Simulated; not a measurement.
A run. Input:

Input:
```yaml
crystal:
  lattice:
    - [-1.9989437677, 1.9989437677, 3.9716776817]
    - [1.9989437677, -1.9989437677, 3.9716776817]
    - [1.9989437677, 1.9989437677, -3.9716776817]
  atoms:
    - { symbol: Cd, position: [0.0, 0.0, 0.0] }
    - { symbol: Pd, position: [0.75, 0.25, 0.5] }
    - { symbol: Pd, position: [0.25, 0.75, 0.5] }
    - { symbol: Pd, position: [0.5, 0.5, 0.0] }
kpoints:
  mp_grid: { grid: [14, 14, 14] }
hamiltonian:
  xc: r2scan
  pseudopotentials: { kind: paw }
scf:
  occupations: { method: gaussian, width: 0.1 }
relax:
  f_tol: 0.01
  max_steps: 60
  cell: { stress_tol: 0.015 }
output: { eigenvalues: true }
```

Output (shortened):

```
Pseudopotential: Cd, paw, valence charge 20
Pseudopotential: Pd, paw, valence charge 18
Functional definition: r2SCAN
Crystal: 4 atoms, lattice volume = 63.480 Å³
Basis set: ecut = 500 eV, 1607 PW (Γ), exchange–correlation on 144×144×144 points (64 copies of the dense FFT grid, shifted against one another)
Bands: 45, of which v1, the nominal top of the filled ones, is band 37 counted from 1 (36 counted from 0)
Symmetry: 16 space group operations
Space group: I4/mmm (ITA 139), of the structure as read, at distance tolerance 4.0e-5 Å
k-points: 244 of 2744
SCF iter   1: F=—  HF=-29226.639068 eV  |F-HF|=—  |Δ(HF+E_count)|=         —  Δρ=2.01e-2  dr2=2.26e-1  dr2_τ=3.19e-2  ethr=1.77e-3  ⟨swp⟩=5.9  Hψ=40775  notcnv=0  defer=101
preconditioner: auto → Kerker (q_TF=auto, 2.799 Å⁻¹)
SCF iter   2: F=—  HF=-29226.636826 eV  |F-HF|=—  |Δ(HF+E_count)|=   2.24e-3  Δρ=8.49e-3  dr2=1.88e-2  dr2_τ=5.32e-3  ethr=3.05e-4  ⟨swp⟩=2.1  Hψ=15645  notcnv=0  defer=395
SCF iter   3: F=—  HF=-29226.639739 eV  |F-HF|=—  |Δ(HF+E_count)|=   2.91e-3  Δρ=4.25e-3  dr2=9.27e-3  dr2_τ=5.68e-4  ethr=2.54e-5  ⟨swp⟩=2.1  Hψ=18057  notcnv=0  defer=395
SCF iter   4: F=—  HF=-29226.639152 eV  |F-HF|=—  |Δ(HF+E_count)|=   5.86e-4  Δρ=1.12e-3  dr2=1.00e-3  dr2_τ=9.42e-5  ethr=1.25e-5  ⟨swp⟩=2.1  Hψ=13779  notcnv=0  defer=395
SCF iter   5: F=—  HF=-29226.639225 eV  |F-HF|=—  |Δ(HF+E_count)|=   7.32e-5  Δρ=5.37e-4  dr2=1.37e-4  dr2_τ=1.42e-5  ethr=1.35e-6  ⟨swp⟩=2.0  Hψ=13008  notcnv=0  defer=395
SCF iter   6: F=—  HF=-29226.639366 eV  |F-HF|=—  |Δ(HF+E_count)|=   1.40e-4  Δρ=1.79e-4  dr2=1.51e-5  dr2_τ=5.76e-7  ethr=1.85e-7  ⟨swp⟩=2.0  Hψ=15153  notcnv=0  defer=395
SCF iter   7: F=—  HF=-29226.639384 eV  |F-HF|=—  |Δ(HF+E_count)|=   1.81e-5  Δρ=3.84e-5  dr2=5.70e-7  dr2_τ=5.65e-8  ethr=2.04e-8  ⟨swp⟩=2.0  Hψ=15343  notcnv=0  defer=395
SCF iter   8: F=-29226.639385 eV  HF=-29226.639385 eV  |F-HF|=7.36e-8  |Δ(HF+E_count)|=   1.09e-6  Δρ=1.05e-5  dr2=5.39e-8  dr2_τ=2.64e-9  ethr=1.35e-10  ⟨swp⟩=8.7  Hψ=46465  notcnv=0
SCF 1 converged in 8 iterations: F = -29226.639385 eV  dr2 = 5.39e-8
relax step   1: F+E_penalty+E_count = -29226.63938487 eV  Δ(F+E_penalty+E_count) = +0.000e0 eV  max|allowed force component| = 6.939e-18 eV/Å  Δτ_max = 0.0000 Å  P = -0.043 GPa  Ω = 63.480 Å³  (8 SCF iters, dr2 threshold 1.00e-7 eV, accepted)
Crystal: 4 atoms, lattice volume = 63.443 Å³
iter 1 solved again at ethr=2.78e-8 eV; its pass at ethr=3.10e-3 eV (dr2=2.06e-5 eV) is discarded
SCF iter   1: F=—  HF=-29226.639325 eV  |F-HF|=—  |Δ(HF+E_count)|=         —  Δρ=1.70e-4  dr2=1.91e-5  dr2_τ=1.10e-4  ethr=2.78e-8  ⟨swp⟩=2.0  Hψ=43943  notcnv=0
preconditioner: auto → Kerker (q_TF=auto, 2.799 Å⁻¹)
SCF iter   2: F=—  HF=-29226.639461 eV  |F-HF|=—  |Δ(HF+E_count)|=   1.36e-4  Δρ=9.27e-5  dr2=3.20e-6  dr2_τ=7.24e-7  ethr=2.58e-8  ⟨swp⟩=2.0  Hψ=19111  notcnv=0
SCF iter   3: F=—  HF=-29226.639461 eV  |F-HF|=—  |Δ(HF+E_count)|=   1.31e-8  Δρ=5.12e-5  dr2=9.42e-7  dr2_τ=6.51e-8  ethr=4.32e-9  ⟨swp⟩=2.0  Hψ=14665  notcnv=0
SCF iter   4: F=—  HF=-29226.639462 eV  |F-HF|=—  |Δ(HF+E_count)|=   2.32e-7  Δρ=1.67e-5  dr2=2.25e-7  dr2_τ=2.68e-8  ethr=1.27e-9  ⟨swp⟩=2.1  Hψ=17501  notcnv=0
SCF iter   5: F=—  HF=-29226.639462 eV  |F-HF|=—  |Δ(HF+E_count)|=   3.43e-9  Δρ=1.27e-5  dr2=1.10e-7  dr2_τ=7.88e-9  ethr=3.04e-10  ⟨swp⟩=2.3  Hψ=14635  notcnv=0
SCF iter   6: F=-29226.639462 eV  HF=-29226.639462 eV  |F-HF|=2.78e-9  |Δ(HF+E_count)|=   1.17e-8  Δρ=3.20e-6  dr2=8.49e-9  dr2_τ=3.24e-10  ethr=4.40e-11  ⟨swp⟩=2.7  Hψ=35593  notcnv=0
SCF 2 converged in 6 iterations: F = -29226.639462 eV  dr2 = 8.49e-9
relax step   2: F+E_penalty+E_count = -29226.63946151 eV  Δ(F+E_penalty+E_count) = -7.664e-5 eV  max|allowed force component| = 1.388e-17 eV/Å  Δτ_max = 0.0000 Å  P = +0.048 GPa  Ω = 63.443 Å³  energy of the carried Pulay correction = +5.447e-5 eV  (6 SCF …
Crystal: 4 atoms, lattice volume = 63.459 Å³
iter 1 solved again at ethr=9.62e-9 eV; its pass at ethr=3.10e-3 eV (dr2=7.12e-6 eV) is discarded
SCF iter   1: F=—  HF=-29226.639372 eV  |F-HF|=—  |Δ(HF+E_count)|=         —  Δρ=1.15e-4  dr2=5.18e-6  dr2_τ=6.28e-5  ethr=9.62e-9  ⟨swp⟩=2.9  Hψ=44316  notcnv=0
preconditioner: auto → Kerker (q_TF=auto, 2.799 Å⁻¹)
SCF iter   2: F=—  HF=-29226.639447 eV  |F-HF|=—  |Δ(HF+E_count)|=   7.53e-5  Δρ=5.82e-5  dr2=1.18e-6  dr2_τ=2.04e-7  ethr=7.00e-9  ⟨swp⟩=2.0  Hψ=20055  notcnv=0
SCF iter   3: F=—  HF=-29226.639447 eV  |F-HF|=—  |Δ(HF+E_count)|=   4.30e-8  Δρ=3.61e-5  dr2=4.48e-7  dr2_τ=2.62e-8  ethr=1.59e-9  ⟨swp⟩=1.1  Hψ=10993  notcnv=0
SCF iter   4: F=-29226.639447 eV  HF=-29226.639447 eV  |F-HF|=6.60e-9  |Δ(HF+E_count)|=   1.09e-7  Δρ=5.04e-6  dr2=7.54e-9  dr2_τ=4.74e-9  ethr=1.43e-11  ⟨swp⟩=3.2  Hψ=44974  notcnv=0
SCF 3 converged in 4 iterations: F = -29226.639447 eV  dr2 = 7.54e-9
relax step   3: F+E_penalty+E_count = -29226.63944702 eV  Δ(F+E_penalty+E_count) = +1.449e-5 eV  max|allowed force component| = 6.072e-18 eV/Å  Δτ_max = 0.0000 Å  P = +0.011 GPa  Ω = 63.459 Å³  energy of the carried Pulay correction = +2.968e-5 eV  (4 SCF …
Crystal: 4 atoms, lattice volume = 63.459 Å³
iter 1 solved again at ethr=1.04e-8 eV; its pass at ethr=3.10e-3 eV (dr2=7.69e-6 eV) is discarded
SCF iter   1: F=—  HF=-29226.639423 eV  |F-HF|=—  |Δ(HF+E_count)|=         —  Δρ=8.90e-6  dr2=1.14e-8  dr2_τ=2.63e-8  ethr=1.04e-8  ⟨swp⟩=3.3  Hψ=68676  notcnv=0
preconditioner: auto → Kerker (q_TF=auto, 2.799 Å⁻¹)
SCF iter   2: F=—  HF=-29226.639423 eV  |F-HF|=—  |Δ(HF+E_count)|=   3.23e-7  Δρ=4.77e-6  dr2=3.51e-9  dr2_τ=2.49e-9  ethr=1.54e-11  ⟨swp⟩=2.0  Hψ=19928  notcnv=0
SCF iter   3: F=—  HF=-29226.639423 eV  |F-HF|=—  |Δ(HF+E_count)|=   7.93e-9  Δρ=1.07e-6  dr2=4.72e-10  dr2_τ=6.34e-11  ethr=4.75e-12  ⟨swp⟩=2.3  Hψ=18285  notcnv=0
SCF iter   4: F=—  HF=-29226.639423 eV  |F-HF|=—  |Δ(HF+E_count)|=  6.29e-10  Δρ=5.94e-7  dr2=2.67e-10  dr2_τ=2.31e-11  ethr=1.00e-12  ⟨swp⟩=2.0  Hψ=15282  notcnv=0
SCF iter   5: F=—  HF=-29226.639423 eV  |F-HF|=—  |Δ(HF+E_count)|=  1.46e-11  Δρ=2.39e-7  dr2=3.66e-11  dr2_τ=4.57e-12  ethr=1.00e-12  ⟨swp⟩=1.0  Hψ=10984  notcnv=0
SCF iter   6: F=-29226.639423 eV  HF=-29226.639423 eV  |F-HF|=7.28e-12  |Δ(HF+E_count)|=  2.91e-11  Δρ=7.08e-8  dr2=3.22e-12  dr2_τ=3.55e-13  ethr=1.00e-12  ⟨swp⟩=4.0  Hψ=44585  notcnv=0
SCF 4 converged in 6 iterations: F = -29226.639423 eV  dr2 = 3.22e-12
relax step   4: F+E_penalty+E_count = -29226.63942301 eV  Δ(F+E_penalty+E_count) = +2.401e-5 eV  max|allowed force component| = 9.541e-18 eV/Å  Δτ_max = 0.0000 Å  P = +0.011 GPa  Ω = 63.459 Å³  stress off target by 1.47e-2 GPa  SCF on the basis re-selected at …
basis re-selected at this cell: Δ(F+E_penalty+E_count) = +2.401e-5 eV, ΔP =  0.000 GPa vs the last step
the relaxation is at rest under the 16 symmetry operations that the run kept from its start: a minimum is not shown …
SCF converged after 6 iterations
Free energy (F): -29226.639423 eV
Harris-Foulkes:  -29226.639423 eV  (|F-HF|=7.28e-12)
Internal energy: -29226.628529 eV  (E = F + TS)
E sigma→0 (E₀):  -29226.633976 eV
Entropy (-TS):   -0.010894 eV (-2.724 meV/atom)
Fermi energy:    18.428794 eV
--- Per-component energies (eV) ---
  E_band       = -840.001382
  E_kinetic    = 2056.384193
  E_local      = -8004.146787  (includes V_loc(G=0)·N_el)
  E_nonlocal   = 688.141431
  E_hartree    = 3450.893208
  E_xc         = -650.711459
  E_vxc        = -945.488149  (∫ρ·V_xc dr)
  E_paw        = -15423.072520  (= ΣΔE_a)
  E_vpaw       = -1605.467088  (= ΣTr[D̂ρ^β])
  E_aug_tail   = 0.000328  (compensation charges beyond the density's cutoff)
  E_vtau       = 68.788327  (kinetic-family band-sum trace: ∫τ·v_τ [+ j·A + Jᵃ·Aᵃ] dr)
  E_ewald      = -11342.195892
  E_core_change = -1.921030  (= ΣΔE_core)
  E_smearing   = -0.010894  (= −TS)
  E_closure    =  0.000000  (closes the sum)
  Σ components = -29226.639423   (vs F -29226.639423, Δ=0.00e0)
  [band-id]    e_kinetic+e_local+e_nonlocal+2·e_hartree+e_vxc+e_vpaw+e_augmentation_tail+e_vtau = -840.001330   (vs E_band -840.001382, Δ=5.19e-5)
--- Forces (eV/Å), atoms counted from 1 ---
  atom   1  Cd     0.00000000     0.00000000     0.00000000
  atom   2  Pd     0.00000000     0.00000000     0.00000000
  atom   3  Pd     0.00000000     0.00000000     0.00000000
  atom   4  Pd     0.00000000     0.00000000     0.00000000
  max |Σ_I F_I| component: 3.12e-17 eV/Å
--- Stress (GPa, compression-positive) ---
        0.014709       0.000000       0.000000
        0.000000       0.014709       0.000000
        0.000000       0.000000       0.002801
  P = ⅓ Tr σ = 0.0107 GPa (0.107 kbar)
--- Band table (eV; the first three rows and the last of 244) ---
  k-point 0: bands = ["-86.6387", "-67.7250", "-67.6646", "-67.6452", "-46.7839", "-46.7811", "-46.7811", "-32.7033", "-32.6788", "-32.6788", "-32.6615", "-32.6615", "-32.5654", "-32.4934", "-32.4934", "-32.4757", "9.6345", "9.6450", "9.6463", "9.7959", …
  k-point 1: bands = ["-86.6387", "-67.7246", "-67.6643", "-67.6459", "-46.7839", "-46.7812", "-46.7811", "-32.7054", "-32.6822", "-32.6790", "-32.6584", "-32.6532", "-32.5627", "-32.5021", "-32.4929", "-32.4768", "9.6465", "9.6669", "9.6686", "9.7869", …
  k-point 2: bands = ["-86.6386", "-67.7234", "-67.6636", "-67.6478", "-46.7839", "-46.7812", "-46.7811", "-32.7109", "-32.6909", "-32.6794", "-32.6495", "-32.6298", "-32.5557", "-32.5265", "-32.4917", "-32.4803", "9.6647", "9.7236", "9.7343", "9.7604", …
  k-point 243: bands = ["-86.6387", "-67.7173", "-67.6724", "-67.6453", "-46.7836", "-46.7812", "-46.7812", "-32.7336", "-32.7336", "-32.5989", "-32.5938", "-32.5938", "-32.5846", "-32.5627", "-32.5059", "-32.5059", "9.4694", "9.6382", "9.6688", "9.6688", …
--- Relaxed structure (3 steps of the walk, 3 accepted, 1 SCFs on fresh bases) ---
  F+E_penalty+E_count = -29226.63942301 eV   max|allowed force component| = 9.541e-18 eV/Å   (the final SCF, on the basis selected at the relaxed cell)
  cell:  # Å, volume = 63.4587 Å³
    - [-2.0000511702049306, 2.0000511702049306, 3.965965469600612]
    - [2.0000511702049306, -2.0000511702049306, 3.965965469600612]
    - [2.0000511702049306, 2.0000511702049306, -3.965965469600612]
  atoms:
    - { symbol: Cd, position: [0.0, 0.0, 0.0] }
    - { symbol: Pd, position: [0.75, 0.25, 0.5] }
    - { symbol: Pd, position: [0.25, 0.75, 0.5] }
    - { symbol: Pd, position: [0.49999999999999994, 0.49999999999999994, 0.0] }
```

Cost: roughly 4 core-minutes on shared cores.

The first step of the workflow began from a Materials Project structure, measured or hypothetical; the Crystallography Open Database copy checked does not list it. With Cd and Pd taken as one species the cell is close to the higher symmetry Fm-3m (fcc), though still slightly tetragonal, so it may be an ordered model of a mixed-site phase. Whether it is the stable phase at ambient conditions was not checked. Symmetry was held in the r²SCAN relaxation; whether a distortion lowers the energy is not shown. No spin polarisation was allowed. Scalar-relativistic: spin–orbit coupling is off unless named, which matters more the heavier the elements.

Potentials: the later of the program's two PAW sets.

The program is a plane-wave DFT code.
